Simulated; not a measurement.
## ScF3: from a starting cell to a relaxed one

The start is a database structure of ScF3 (Materials Project). The cell and all atomic positions are relaxed at zero pressure with PBEsol (plane waves to 420 eV, PAW, scalar-relativistic). First-step values are on the input's coarse k-mesh.

Input (later rounds restart from its end on a renewed k-mesh):
Input:
```yaml
crystal:
  lattice:
    - [2.85141, 1.6462623, 4.653357]
    - [-2.85141, 1.6462623, 4.653357]
    - [0, -3.2925247, 4.653357]
  atoms:
    - { symbol: Sc, position: [0.5, 0.5, 0.5] }
    - { symbol: Sc, position: [0, 0, 0] }
    - { symbol: F, position: [0.72658, 0.25, 0.77342] }
    - { symbol: F, position: [0.27342, 0.75, 0.22658] }
    - { symbol: F, position: [0.77342, 0.72658, 0.25] }
    - { symbol: F, position: [0.22658, 0.27342, 0.75] }
    - { symbol: F, position: [0.25, 0.77342, 0.72658] }
    - { symbol: F, position: [0.75, 0.22658, 0.27342] }
basis: { ecutwfc: 420, ecutrho_ratio: 4, xc_grid: 2, fft_grid_basis: typed }
kpoints: { mp_grid: { grid: [5, 5, 5] } }
hamiltonian:
  xc: pbesol
  dispersion: none
  pseudopotentials: { kind: paw }
scf: { occupations: { method: fermi_dirac, width: 0.05 } }
relax: { f_tol: 0.01, max_steps: 100, cell: { stress_tol: 0.02 } }
output: { forces: true, stress: true }
```

Which atoms feel the largest initial force, and how large is it?

0.02 eV/Å, on F3, F4, F5, F6, F7, F8 (atoms numbered as listed).

By how much does the energy per atom fall from start to end?

0.001 eV/atom.

How does the volume per atom move from start to end?

-0.8 %, from 16.38 to 16.25 Å³/atom.

What does it relax into? Give the structure.


```cif
data_F3Sc
_chemical_formula_sum 'Sc1 F3'
_space_group_name_H-M_alt 'Pm-3m'
_space_group_IT_number 221
_space_group_name_Hall '-P 4 2 3'
_cell_length_a 4.02033
_cell_length_b 4.02033
_cell_length_c 4.02033
_cell_angle_alpha 90.000
_cell_angle_beta 90.000
_cell_angle_gamma 90.000
loop_
_atom_site_label
_atom_site_type_symbol
_atom_site_symmetry_multiplicity
_atom_site_Wyckoff_symbol
_atom_site_fract_x
_atom_site_fract_y
_atom_site_fract_z
_atom_site_occupancy
Sc1 Sc 1 a 0.00000 0.00000 0.00000 1
F1 F 3 d 0.00000 0.00000 0.50000 1
```

Final values are on a 8×8×8 k-mesh of the relaxed cell. No spin polarisation in the result.

The run could not lose the symmetry of its start; a randomly shaken copy of 4 atoms returns to this structure.
